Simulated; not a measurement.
Input:

PbS (rock salt, Fm-3m), a = 6.009 Å, b = 6.009 Å, c = 6.009 Å, α = 90.00°, β = 90.00°, γ = 90.00°; the cell used has 2 atoms.

This is the PBE-relaxed structure.

All from plane-wave PAW PBE, unless another level is named. Estimate the Bader charges.

Pb +1.00, S -1.00 e.

The PBE relaxation kept the symmetry of its start; of distortions, only those at the zone centre were tested. Spin–orbit coupling is left out wherever it is not named.

Potentials: the later of the program's two PAW sets.
